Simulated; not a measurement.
## HfN3, one geometry under several settings

Structure: HfN3 in a typed cell, strained or displaced out of its symmetry, 4 atoms, 19.91 Å³ an atom.

```xyz
4
Lattice="4.1752 -0.0752 0.0451 -0.0752 4.4126 0.0270 0.0451 0.0270 4.3243" Properties=species:S:1:pos:R:3 pbc="T T T"
Hf    1.0173    0.7379    0.0134
N     2.8452    0.6613    0.1755
N     0.8693    2.8758   -0.0061
N     1.0268    0.6612    2.1714
```

DFT with all electrons, full-potential LAPW; PBE, scalar-relativistic, point nuclei, basis target 0.25 meV an atom. Sampling: 2×2×2 (shift 0.5, 0.5, 0.5) k-points, Fermi–Dirac smearing of 0.15 eV. No spin polarisation. The k mesh is very coarse, so the numbers hold for this mesh alone. Atoms are numbered as listed.

(1) Predict forces, stress and pressure.

(2) Against the first run, what changes with Dirac core shells (Hf 2p 3d 3p 4p) and a basis target of 0.025 meV?

Results:

(1) 
```
atom  Fx (eV/Å)  Fy (eV/Å)  Fz (eV/Å)
 Hf1     -6.551     -0.845     -0.104
  N2      5.903     -0.079      0.128
  N3      0.453      0.606      0.108
  N4      0.195      0.318     -0.132
```

Pressure 2.04 GPa; stress xx yy zz yz xz xy (GPa, compression positive): 18.06 -7.59 -4.35 0.11 2.96 -1.44.

(2) The pressure goes from 2.04 to 2.07 GPa (+0.029), and the forces change by 0.003 eV/Å (r.m.s. over the atoms).

Of two timed runs behind this (PBE single point; inputs of 4 atoms), the shorter took 20 s of wall time and the longer 47 s, on one thread (processor not recorded). Launch command: `dft run in.yaml --backend cpu --pin off --plain --threads 1 --events-out e.ndjson --runs-dir o`. The hosts were shared, so the times are rough. The program was a development build.
